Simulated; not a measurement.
## SrMg: strain energy, fitted

SrMg, Pm-3m, a = 4.129 Å. The structure is a COD entry; whether it is the stable form wasn't checked. The program: PBEsol, PAW, 420 eV, Γ-centred 10×10×10 mesh on 2 atoms, Gaussian smearing 0.10 eV; no spin polarisation. Series: strain along c alone, the other axes held, atoms fixed by symmetry; x is the strain in per cent. y is the free energy over the unstrained cell, V0 = 35.190 Å³/atom.

| x (%) | y (meV/atom) |
| --- | --- |
| -3.0 | 3.66 |
| -2.0 | ? |
| -1.0 | 0.46 |
| 0.0 | 0.00 |
| 1.0 | 0.27 |
| 2.0 | 1.24 |
| 3.0 | 2.86 |

Question: Fit y = c2 x² + c3 x³ to the other rows, turn c2 into a modulus, and predict the missing energy.

Answer: Least squares on the rows shown. y = 0.3603 x² − 0.01535 x³. In eV per unit strain² c2 is 3.603; this is C33 with relaxed ions (E = ½ C33 V0 ε²): 2 × 3.603 × 160.2 / (35.190) = 33 GPa. The unstrained cell keeps some stress along the strain, worth a slope of -0.09 meV/atom per %, which the form leaves out. With a term in x⁴ added, the coefficient of x² becomes 0.3330, 8 % less, which shows how far this figure hangs on the form. At x = -2.0 the fit asked for gives 1.56 meV/atom. The run gave 1.67 meV/atom, so the fit is 0.11 meV/atom too low, within twice the rms miss on the fitted rows (0.06 meV/atom).

Timing: 7 of the runs behind this (PBEsol single point; inputs of 2 atoms) needed 2.7 to 5.8 s of wall time each (median 5.6 s), on one thread (processor not recorded). The program was a development build.
